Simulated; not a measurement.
LiNbO3 in space group R-3c (No. 167; Li on 6a, Nb on 6b, O on 18e) at seven volumes, PBEsol in a plane-wave PAW code, shape and atoms relaxed at each. One row is withheld.

| V (Å³/atom) | P (GPa) | gap on the k-mesh (eV) |
|---|---|---|
| 9.629 | 18.05 | 2.75 |
| 9.946 | 10.97 | 2.71 |
| 10.264 | 5.00 | 2.66 |
| 10.581 | 0.00 | 2.56 |
| 10.898 | -4.19 | 2.46 |
| 11.216 | ? | ? |
| 11.533 | -10.42 | 2.27 |

**Question.** Fit the shown pressures and predict the withheld one.

**Answer.** Third-order Birch–Murnaghan: P = (3/2)B₀(x^(7/2) − x^(5/2))[1 + (3/4)(B′ − 4)(x − 1)] with x = (V₀/V)^(2/3). Least squares on the six rows gives V₀ = 10.582 Å³/atom, B₀ = 150.9 GPa, B′ = 5.06. At V = 11.216, x = 0.9620 and P = -7.58 GPa. The run itself gave -7.64 GPa.

**Question.** Do the same for the gap.

**Answer.** A parabola in y = ln(V/V₀) gives E_g = 2.56 + (-2.8)y + (-8)y² eV; at y = 0.0582 that is 2.37 eV. The run gave 2.36 eV.

The workflow started from a Materials Project entry (that database holds measured and hypothetical structures alike); the Crystallography Open Database files this formula in space group No. 167, but the cells were not matched. It is not the phase usual at ambient conditions (space group No. 161). The PBEsol relaxation kept the symmetry of its start; whether a distortion lowers the energy is not shown. The run is not spin-polarised. Spin–orbit coupling is left out wherever it is not named.

Potentials: the later of the program's two PAW sets.
